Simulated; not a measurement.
An input:

Input:
```yaml
crystal:
  lattice:
    - [4.4186053216, 0.0, 0.0]
    - [0.0, 4.6826553604, 0.0]
    - [0.0, 0.0, 26.0]
  periodic: [true, true, false]
  atoms:
    - { symbol: B, position: [0.7052562538, 0.0, 0.5] }
    - { symbol: B, position: [0.2947437462, 0.0, 0.5] }
    - { symbol: B, position: [0.7762475512, 0.3316133381, 0.5] }
    - { symbol: B, position: [0.2237524488, 0.3316133381, 0.5] }
    - { symbol: B, position: [0.7762475512, 0.6683866619, 0.5] }
    - { symbol: B, position: [0.2237524488, 0.6683866619, 0.5] }
kpoints:
  mp_grid: { grid: [14, 14, 1] }
hamiltonian:
  xc: r2scan
  dispersion: d4
  pseudopotentials: { kind: paw }
scf:
  occupations: { method: gaussian, width: 0.05 }
relax:
  f_tol: 0.002
  max_steps: 80
  cell: { stress_2d_tol: 0.01 }
output:
  eigenvalues: true
```

Problem. How many symmetry operations and irreducible k-points will the run report?

Solution. 8 operations, 64 of 196 k-points.

Problem. With a cutoff of 500 eV, how many plane waves at Γ?

Solution. 13615.

It took about 8 core-minutes (a rough figure) on shared server cores.

Space group Pmmm. The layer was typed in or built on a layer type; whether it exists free-standing was not checked. It is flat by the symmetry kept. The cell was relaxed with r²SCAN+D4 under the symmetry of its start; whether a distortion lowers the energy is not shown.

Potentials: the later of the program's two PAW sets.

The program is a plane-wave DFT code.
